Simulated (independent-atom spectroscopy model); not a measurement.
# Electron backscattering and penetration of NbN

Material: NbN, density 8.47 g/cm³ (nominal value). Monte Carlo simulation with 6000 electron tracks, free-atom Dirac elastic cross sections and the Joy-Luo stopping power; no straggling, secondaries or channelling.

Input settings:

```yaml
task: "sem"
elements: ["Nb", "N"]
counts: [1, 1]
density: 8.47   # g/cm^3
beam_energy: [2, 25, 50]   # keV
tilt: 60   # deg
```

Beam tilt 60° from the normal.

```
beam (keV)  backscatter coefficient  mean exit energy / beam energy  depth holding 99 % of tracks (nm)  median deposition depth (nm)  radius holding 90 % of exits (nm)
         2                     0.49                            0.72                                 27                           6.1                                 17
        25                     0.54                            0.80                               1400                           380                                850
        50                     0.53                            0.80                               4500                          1200                               2700
```

Run: 2.0 s of CPU time on 1 thread of Intel(R) Xeon(R) Processor @ 2.60GHz (shared host), peak memory 0.87 GiB.
